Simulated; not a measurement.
PbI2 in space group P6_3mc (No. 186; Pb on 2b, I on 2b, I on 2a) at seven volumes, the unnamed program at the LDA level (PAW), shape and atoms relaxed at each. One row is withheld.

| V (Å³/atom) | P (GPa) | gap on the k-mesh (eV) |
|---|---|---|
| 35.727 | 2.19 | 1.73 |
| 36.905 | ? | ? |
| 38.083 | 0.56 | 1.86 |
| 39.260 | 0.00 | 1.92 |
| 40.438 | -0.43 | 1.99 |
| 41.616 | -0.70 | 2.07 |
| 42.794 | -0.86 | 2.15 |

Problem. Fit the shown pressures and predict the withheld one.

Solution. P = (3/2)B₀(x^(7/2) − x^(5/2))[1 + (3/4)(B′ − 4)(x − 1)] with x = (V₀/V)^(2/3). Least squares on the six rows gives V₀ = 39.249 Å³/atom, B₀ = 15.5 GPa, B′ = 9.19. At V = 36.905, x = 1.0419 and P = 1.26 GPa. The run itself gave 1.29 GPa.

Problem. Do the same for the gap.

Solution. A parabola in y = ln(V/V₀) gives E_g = 1.92 + (2.3)y + (3)y² eV; at y = -0.0616 that is 1.79 eV. The run gave 1.79 eV.

The first step of the workflow began from a Materials Project structure, measured or hypothetical; the Crystallography Open Database files this formula in space group No. 186, but the cells were not matched. It is not the phase usual at ambient conditions (space group No. 164). The cell was relaxed with LDA under the symmetry of its start; its stability against distortions is not shown here. A crystal of weakly bound layers computed without a dispersion correction: the cell and the soft elastic constants depend strongly on that. Spin–orbit coupling is left out wherever it is not named.

Potentials: the later of the program's two PAW sets.
